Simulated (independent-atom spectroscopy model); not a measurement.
**Ion backscattering of CsGd₂Cu₃Se₅**

Material: CsGd₂Cu₃Se₅, density 6.357 g/cm³ (from a DFT-relaxed cell). Calculated for a thin film: kinematic factor at the mean atomic weight, Rutherford cross section in the laboratory frame with L'Ecuyer screening, area = atoms × cross section. Energy loss, isotope splitting and nuclear resonances are left out, resolution is ideal, and atoms about as light as the ion give no peak.

Conditions: 0.3 MeV ¹H ions, scattering angle 170°.

```tsv
energy (keV)	assignment	relative intensity	kinematic factor	cross section (b/sr)
281.7	Cu	31.7	0.9390	12.1
285.2	Se	72.3	0.9506	16.6
291.1	Cs	37.2	0.9704	42.7
292.5	Gd	100.0	0.9749	57.4
```

Q: How do the shares of the listed intensity compare with the atomic fractions?

A: Gd: 41.5 % of the intensity, 18.2 % of the atoms; Se: 30.0 % of the intensity, 45.5 % of the atoms; Cs: 15.4 % of the intensity, 9.1 % of the atoms; Cu: 13.1 % of the intensity, 27.3 % of the atoms. The Rutherford cross section grows roughly as Z².
